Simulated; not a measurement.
A run. Input:

Input:
```yaml
crystal:
  lattice:
    - [4.0797836173, 0.0, 0.0]
    - [-2.0398918086, 3.5331962545, 0.0]
    - [0.0, 0.0, 4.0774280163]
  atoms:
    - { symbol: Y, position: [0.0, 0.0, 0.0] }
    - { symbol: Zn, position: [0.3333333333, 0.6666666667, 0.5] }
    - { symbol: Si, position: [0.6666666667, 0.3333333333, 0.5] }
kpoints:
  mp_grid: { grid: [12, 12, 10] }
hamiltonian:
  xc: r2scan
  pseudopotentials: { kind: paw }
scf:
  occupations: { method: gaussian, width: 0.05 }
relax:
  f_tol: 0.01
  max_steps: 60
  cell: { stress_tol: 0.015 }
output: { eigenvalues: true }
```

Output (shortened):

```
Pseudopotential: Y, paw, valence charge 11
Pseudopotential: Zn, paw, valence charge 12
Pseudopotential: Si, paw, valence charge 4
Functional definition: r2SCAN
Crystal: 3 atoms, lattice volume = 58.775 Å³
Basis set: ecut = 500 eV, 1509 PW (Γ), exchange–correlation on 120×120×120 points (64 copies of the dense FFT grid, shifted against one another)
Bands: 18, of which v1, the nominal top of the filled ones, is band 14 counted from 1 (13 counted from 0)
Symmetry: 12 space group operations
Space group: P-6m2 (ITA 187), of the structure as read, at distance tolerance 3.9e-5 Å
k-points: 114 of 1440 (time reversal used)
SCF iter   1: F=—  HF=-7826.638771 eV  |F-HF|=—  |Δ(HF+E_count)|=         —  Δρ=1.31e-2  dr2=1.14e-1  dr2_τ=1.14e-2  ethr=1.77e-3  ⟨swp⟩=5.6  Hψ=10729  notcnv=0
preconditioner: auto → Kerker (q_TF=auto, 2.397 Å⁻¹)
SCF iter   2: F=—  HF=-7826.660695 eV  |F-HF|=—  |Δ(HF+E_count)|=   2.19e-2  Δρ=5.15e-3  dr2=2.50e-2  dr2_τ=4.82e-4  ethr=4.20e-4  ⟨swp⟩=2.0  Hψ=4475  notcnv=0  defer=45
SCF iter   3: F=—  HF=-7826.654875 eV  |F-HF|=—  |Δ(HF+E_count)|=   5.82e-3  Δρ=3.76e-3  dr2=1.74e-2  dr2_τ=1.38e-4  ethr=9.26e-5  ⟨swp⟩=2.0  Hψ=3474  notcnv=0  defer=45
SCF iter   4: F=—  HF=-7826.651792 eV  |F-HF|=—  |Δ(HF+E_count)|=   3.08e-3  Δρ=1.32e-3  dr2=5.81e-4  dr2_τ=2.17e-5  ethr=6.43e-5  ⟨swp⟩=2.4  Hψ=3632  notcnv=0  defer=45
SCF iter   5: F=—  HF=-7826.652138 eV  |F-HF|=—  |Δ(HF+E_count)|=   3.46e-4  Δρ=3.84e-4  dr2=1.66e-4  dr2_τ=1.55e-6  ethr=2.15e-6  ⟨swp⟩=2.2  Hψ=4141  notcnv=0  defer=45
SCF iter   6: F=—  HF=-7826.652170 eV  |F-HF|=—  |Δ(HF+E_count)|=   3.12e-5  Δρ=1.26e-4  dr2=1.02e-5  dr2_τ=1.00e-7  ethr=6.16e-7  ⟨swp⟩=2.2  Hψ=3138  notcnv=0  defer=45
SCF iter   7: F=—  HF=-7826.652179 eV  |F-HF|=—  |Δ(HF+E_count)|=   9.74e-6  Δρ=3.20e-5  dr2=1.01e-6  dr2_τ=2.18e-8  ethr=3.76e-8  ⟨swp⟩=2.0  Hψ=3113  notcnv=0  defer=45
SCF iter   8: F=—  HF=-7826.652180 eV  |F-HF|=—  |Δ(HF+E_count)|=   7.60e-7  Δρ=1.37e-5  dr2=1.11e-7  dr2_τ=9.50e-10  ethr=3.74e-9  ⟨swp⟩=2.0  Hψ=3408  notcnv=0  defer=45
SCF iter   9: F=-7826.652180 eV  HF=-7826.652180 eV  |F-HF|=1.11e-9  |Δ(HF+E_count)|=   2.52e-8  Δρ=2.38e-6  dr2=5.19e-9  dr2_τ=1.59e-10  ethr=3.70e-10  ⟨swp⟩=6.1  Hψ=7746  notcnv=0
SCF 1 converged in 9 iterations: F = -7826.652180 eV  dr2 = 5.19e-9
relax step   1: F+E_penalty+E_count = -7826.65218007 eV  Δ(F+E_penalty+E_count) = +0.000e0 eV  max|allowed force component| = 6.785e-17 eV/Å  Δτ_max = 0.0000 Å  P = +0.011 GPa  Ω = 58.775 Å³  (9 SCF iters, dr2 threshold 1.00e-7 eV, accepted)
Crystal: 3 atoms, lattice volume = 58.780 Å³
iter 1 solved again at ethr=3.40e-10 eV; its pass at ethr=3.10e-3 eV (dr2=9.17e-8 eV) is discarded
SCF iter   1: F=—  HF=-7826.652179 eV  |F-HF|=—  |Δ(HF+E_count)|=         —  Δρ=1.40e-5  dr2=6.75e-8  dr2_τ=9.46e-8  ethr=3.40e-10  ⟨swp⟩=2.0  Hψ=11960  notcnv=0
preconditioner: auto → Kerker (q_TF=auto, 2.397 Å⁻¹)
SCF iter   2: F=—  HF=-7826.652179 eV  |F-HF|=—  |Δ(HF+E_count)|=   2.11e-7  Δρ=3.52e-6  dr2=9.01e-9  dr2_τ=3.22e-10  ethr=2.50e-10  ⟨swp⟩=2.0  Hψ=3589  notcnv=0
SCF iter   3: F=—  HF=-7826.652179 eV  |F-HF|=—  |Δ(HF+E_count)|=   2.20e-9  Δρ=3.66e-6  dr2=7.31e-9  dr2_τ=7.57e-11  ethr=3.34e-11  ⟨swp⟩=2.0  Hψ=2836  notcnv=0
SCF iter   4: F=—  HF=-7826.652179 eV  |F-HF|=—  |Δ(HF+E_count)|=   1.04e-9  Δρ=1.16e-6  dr2=8.68e-10  dr2_τ=1.74e-11  ethr=2.71e-11  ⟨swp⟩=2.0  Hψ=3128  notcnv=0
SCF iter   5: F=-7826.652179 eV  HF=-7826.652179 eV  |F-HF|=3.55e-11  |Δ(HF+E_count)|=  4.27e-10  Δρ=5.33e-7  dr2=2.74e-10  dr2_τ=4.03e-12  ethr=2.43e-12  ⟨swp⟩=4.0  Hψ=6668  notcnv=0
SCF 2 converged in 5 iterations: F = -7826.652179 eV  dr2 = 2.74e-10
relax step   2: F+E_penalty+E_count = -7826.65217945 eV  Δ(F+E_penalty+E_count) = +6.164e-7 eV  max|allowed force component| = 2.035e-16 eV/Å  Δτ_max = 0.0000 Å  P = +0.001 GPa  Ω = 58.780 Å³  energy of the carried Pulay correction = -9.706e-7 eV  (5 SCF …
Crystal: 3 atoms, lattice volume = 58.780 Å³
iter 1 solved again at ethr=4.09e-8 eV; its pass at ethr=3.10e-3 eV (dr2=1.11e-5 eV) is discarded
SCF iter   1: F=—  HF=-7826.652176 eV  |F-HF|=—  |Δ(HF+E_count)|=         —  Δρ=3.07e-5  dr2=1.00e-8  dr2_τ=2.25e-11  ethr=4.09e-8  ⟨swp⟩=3.0  Hψ=16926  notcnv=0
preconditioner: auto → Kerker (q_TF=auto, 2.397 Å⁻¹)
SCF iter   2: F=—  HF=-7826.652179 eV  |F-HF|=—  |Δ(HF+E_count)|=   2.93e-6  Δρ=1.55e-5  dr2=2.55e-9  dr2_τ=2.49e-8  ethr=3.71e-11  ⟨swp⟩=2.0  Hψ=3572  notcnv=0
SCF iter   3: F=—  HF=-7826.652180 eV  |F-HF|=—  |Δ(HF+E_count)|=   1.47e-6  Δρ=3.60e-7  dr2=8.41e-11  dr2_τ=4.27e-12  ethr=9.46e-12  ⟨swp⟩=2.0  Hψ=3596  notcnv=0
SCF iter   4: F=—  HF=-7826.652180 eV  |F-HF|=—  |Δ(HF+E_count)|=  1.76e-10  Δρ=2.60e-7  dr2=4.03e-11  dr2_τ=6.78e-13  ethr=1.00e-12  ⟨swp⟩=2.0  Hψ=2743  notcnv=0
SCF iter   5: F=—  HF=-7826.652180 eV  |F-HF|=—  |Δ(HF+E_count)|=  2.91e-11  Δρ=1.51e-7  dr2=9.89e-12  dr2_τ=6.53e-13  ethr=1.00e-12  ⟨swp⟩=2.0  Hψ=3073  notcnv=0
SCF iter   6: F=-7826.652180 eV  HF=-7826.652180 eV  |F-HF|=1.82e-12  |Δ(HF+E_count)|=  2.36e-11  Δρ=8.28e-8  dr2=2.00e-12  dr2_τ=1.53e-13  ethr=1.00e-12  ⟨swp⟩=5.0  Hψ=8211  notcnv=0
SCF 3 converged in 6 iterations: F = -7826.652180 eV  dr2 = 2.00e-12
relax step   3: F+E_penalty+E_count = -7826.65218032 eV  Δ(F+E_penalty+E_count) = -8.706e-7 eV  max|allowed force component| = 1.172e-16 eV/Å  Δτ_max = 0.0000 Å  P = +0.002 GPa  Ω = 58.780 Å³  stress off target by 2.54e-3 GPa  SCF on the basis re-selected at …
basis re-selected at this cell: Δ(F+E_penalty+E_count) = -8.706e-7 eV, ΔP = +0.000 GPa vs the last step
the relaxation is at rest under the 12 symmetry operations that the run kept from its start: a minimum is not shown …
SCF converged after 6 iterations
Free energy (F): -7826.652180 eV
Harris-Foulkes:  -7826.652180 eV  (|F-HF|=1.82e-12)
Internal energy: -7826.650796 eV  (E = F + TS)
E sigma→0 (E₀):  -7826.651488 eV
Entropy (-TS):   -0.001384 eV (-0.461 meV/atom)
Fermi energy:    10.427618 eV
--- Per-component energies (eV) ---
  E_band       = -60.617737
  E_kinetic    = 477.121276
  E_local      = -2391.838071  (includes V_loc(G=0)·N_el)
  E_nonlocal   = 683.327568
  E_hartree    = 965.817482
  E_xc         = -346.766899
  E_vxc        = -330.314951  (∫ρ·V_xc dr)
  E_paw        = -5202.708668  (= ΣΔE_a)
  E_vpaw       = -448.017688  (= ΣTr[D̂ρ^β])
  E_aug_tail   = -0.000056  (compensation charges beyond the density's cutoff)
  E_vtau       = 17.469165  (kinetic-family band-sum trace: ∫τ·v_τ [+ j·A + Jᵃ·Aᵃ] dr)
  E_ewald      = -2011.190422
  E_core_change = -0.413005  (= ΣΔE_core)
  E_smearing   = -0.001384  (= −TS)
  E_closure    = 0.000000  (closes the sum)
  Σ components = -7826.652180   (vs F -7826.652180, Δ=0.00e0)
  [band-id]    e_kinetic+e_local+e_nonlocal+2·e_hartree+e_vxc+e_vpaw+e_augmentation_tail+e_vtau = -60.617793   (vs E_band -60.617737, Δ=-5.54e-5)
--- Forces (eV/Å), atoms counted from 1 ---
  atom   1  Y      0.00000000     0.00000000     0.00000000
  atom   2  Zn     0.00000000     0.00000000     0.00000000
  atom   3  Si     0.00000000     0.00000000     0.00000000
  max |Σ_I F_I| component: 1.85e-17 eV/Å
--- Stress (GPa, compression-positive) ---
        0.002543       0.000000       0.000000
        0.000000       0.002543       0.000000
        0.000000       0.000000      -0.000532
  P = ⅓ Tr σ = 0.0015 GPa (0.015 kbar)
--- Band table (eV; the first three rows and the last of 114) ---
  k-point 0: bands = ["-33.6713", "-13.0419", "-12.9256", "-12.9256", "-0.2602", "2.4303", "2.4303", "2.7837", "2.7837", "2.7852", "9.4831", "9.4831", "9.7119", "10.2660", "12.5492", "13.7617", "13.7617", "14.2249"]
  k-point 1: bands = ["-33.6708", "-13.0542", "-12.9245", "-12.9245", "-0.1832", "2.4274", "2.4274", "2.7814", "2.7814", "2.8044", "8.8283", "9.5652", "9.5652", "11.0117", "12.6683", "13.0126", "13.0126", "15.0776"]
  k-point 2: bands = ["-33.6696", "-13.0861", "-12.9218", "-12.9218", "0.0290", "2.4199", "2.4199", "2.7751", "2.7751", "2.8634", "7.6872", "9.8060", "9.8060", "11.8666", "12.2690", "12.2690", "12.9821", "14.5492"]
  k-point 113: bands = ["-33.6565", "-13.1207", "-13.0133", "-13.0092", "1.6483", "2.6105", "2.6978", "2.6990", "2.7165", "3.7023", "4.6774", "7.2412", "8.3119", "9.5285", "13.8230", "14.8464", "14.9441", "15.2487"]
--- Relaxed structure (2 steps of the walk, 2 accepted, 1 SCFs on fresh bases) ---
  F+E_penalty+E_count = -7826.65218032 eV   max|allowed force component| = 1.172e-16 eV/Å   (the final SCF, on the basis selected at the relaxed cell)
  cell:  # Å, volume = 58.7802 Å³
    - [4.079992001229486, -2.8868811991649058e-11, 0.0]
    - [-2.0399960005897415, 3.53337672031648, 0.0]
    - [0.0, 0.0, 4.077382558694782]
  atoms:
    - { symbol: Y, position: [0.0, -2.3998706935784357e-45, 0.0] }
    - { symbol: Zn, position: [0.3333333333333333, 0.6666666666666666, 0.5000000000000001] }
    - { symbol: Si, position: [0.6666666666666666, 0.3333333333333333, 0.5000000000000001] }
```

Cost: very roughly 90 core-seconds on shared cores.

The first step of the workflow began from a Materials Project structure, measured or hypothetical; the Crystallography Open Database copy checked does not list it. With Zn and Si taken as one species the cell has the higher symmetry P6/mmm, so it may be an ordered model of a mixed-site phase. Whether it is the stable phase at ambient conditions was not checked. Symmetry was held in the r²SCAN relaxation; its stability against distortions is not shown here. The run is not spin-polarised. Scalar-relativistic: spin–orbit coupling is off unless named, which matters more the heavier the elements.

Potentials: the later of the program's two PAW sets.

The program is a plane-wave DFT code.
